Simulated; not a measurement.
According to DFT-PBE with PAW potentials, NbSi2 in the hexagonal phase (P6_422; Si on 6i, Nb on 3c) relaxes to a = 4.813 Å, c = 6.613 Å. Its formation energy from the elements is -0.56 eV/atom, with no fitted shifts.

Electronic character: metallic (no gap).

An equation-of-state fit gives a bulk modulus of 173 GPa.

The workflow started from an entry of the Crystallography Open Database (COD), which files this formula under 2 space groups. Whether it is the stable phase at ambient conditions was not checked. The cell was relaxed with PBE under the symmetry of its start; whether a distortion lowers the energy is not shown. The run is not spin-polarised. The references are the lowest solids computed at this level, not always the standard phases. Scalar-relativistic: spin–orbit coupling is off unless named, which matters more the heavier the elements.

Potentials: the later of the program's two PAW sets.
